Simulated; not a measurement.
Relaxed-ion elastic tensor of GaN (rock salt, space group No. 225) in GPa (Voigt order), PBEsol (plane waves, PAW); density 7.40 g/cm³, 9.39 Å³ per atom.

```
360  169  169  0.0  0.0  0.0
169  360  169  0.0  0.0  0.0
169  169  360  0.0  0.0  0.0
0.0  0.0  0.0  216  0.0  0.0
0.0  0.0  0.0  0.0  216  0.0
0.0  0.0  0.0  0.0  0.0  216
```

**Question.** Is the crystal mechanically stable?

**Answer.** Yes: the smallest eigenvalue of C is 191 GPa.

**Question.** Work out the Voigt, Reuss and Hill averages.

**Answer.** K_V = 233, K_R = 233, K_H = 233; G_V = 168, G_R = 144, G_H = 156 GPa.

**Question.** Give Young's modulus, Poisson's ratio, Pugh's ratio and the universal anisotropy index.

**Answer.** E = 9KG/(3K + G) = 382 GPa; ν = 0.23; K/G = 1.49 (brittle by the Pugh limit of 1.75); A_U = 5G_V/G_R + K_V/K_R − 6 = 0.84.

**Question.** Estimate the sound speeds and the Debye temperature.

**Answer.** v_l = √((K + 4G/3)/ρ) = 7710 m/s, v_t = √(G/ρ) = 4590 m/s, mean 5080 m/s; Θ = (h/k)(3n/4πV)^(1/3) v_m = 717 K.

**Question.** Give the Zener ratio and Young's modulus along [100], [110] and [111].

**Answer.** A = 2C44/(C11 − C12) = 2.26; 1/E = S11 − 2(S11 − S12 − S44/2)Γ with Γ = 0, 1/4, 1/3 gives 252, 399, 495 GPa.

**Question.** Solve the Christoffel equation for the three sound speeds along [100], [110], [111].

**Answer.** Eigenvalues of C_ijkl n_j n_l equal ρv². In km/s, slowest first: [100] 5.41, 5.41, 6.98; [110] 3.59, 5.41, 8.06; [111] 4.28, 4.28, 8.39.

Space group Fm-3m (rock salt). This is a known high-pressure phase of the composition, computed here at zero pressure and temperature. The PBEsol relaxation kept the symmetry of its start; its stability against distortions is not shown here.

Potentials: the earlier of the program's two PAW sets. The files were generated under PBE; for other functionals the program regenerates the frozen cores, and for LDA and PBEsol the local potential too.
